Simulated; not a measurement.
hypothetical Pt (diamond)

```
Pt
1.0
    0.00000     2.84413     2.84413
    2.84413     0.00000     2.84413
    2.84413     2.84413     0.00000
Pt
2
Direct
  0.25000   0.25000   0.25000
  0.00000   0.00000   0.00000
```

The slice is a {100} plane (indices of the conventional cell) through the point (0.250, 0.250, 0.250) (fractional), spanned by u = [100] and v = [0 1 -1] in vectors of this cell: u (4.02 Å) and v (4.02 Å, at 90° to u). It covers one period; positions are fractions (u, v).

Method: PBEsol (plane waves to 420 eV, PAW, scalar-relativistic). k mesh 14×14×14. Near the nuclei the fields are pseudised (PAW); where an atom keeps semicore shells as valence, they peak there. Pt is run without spin polarisation. Pt was placed on the diamond prototype; in this space group it isn't among the measured cells at hand, so it is a hypothetical phase, unless it forms under other conditions; the measured ambient cells at hand have space group No. 225. Pt was relaxed with its symmetry unable to fall. Spin-orbit coupling is left out, though Pt is heavy.

Task: Predict the map of the electrostatic potential energy of an electron, from the cell's mean on the slice.

Result: 
```
|xxxxxxx002456666654300xxxxxx|
|xxxxxxx003566666665300xxxxxx|
|xxxxxxx014566666665410xxxxxx|
|xxxxxx00356777777765300xxxxx|
|xxxxx0024677777777764200xxxx|
|xxxx001467788888887764100xxx|
|0000024577888888888775420000|
|0001346778889999988877643100|
|2334567788999999999887765433|
|4455677889999999999988776554|
|5566778889999999999988877665|
|5666778899999999999998877666|
|5666778899999999999998877666|
|5666778899999999999998877666|
|5666778899999999999998877666|
|5666778899999999999998877666|
|5566778889999999999988877665|
|4455677889999999999988776554|
|2334567788999999999887765433|
|0001346778889999988877643100|
|0000024577888888888775420000|
|xxxx001467788888887764100xxx|
|xxxxx0024677777777764200xxxx|
|xxxxxx00356777777765300xxxxx|
|xxxxxxx014566666665410xxxxxx|
|xxxxxxx003566666665300xxxxxx|
|xxxxxxx002456666654300xxxxxx|
|xxxxxxx002455565554200xxxxxx|
```
Scale: ten equal steps from 3.00 (start of '0') to 11.57 (end of '9'), in the order '0123456789'. Values: electrostatic potential energy of an electron, from the cell's mean, in eV. The map has 28 points along u (one character each, u = 0 at the left) and 28 along v (v = 0 in the bottom row). Points within 1 Å of a nucleus are blanked (x), as the pseudised field means little there. Values under 3 eV are set to 3. The zero, the cell's mean, hangs on the PAW cores.
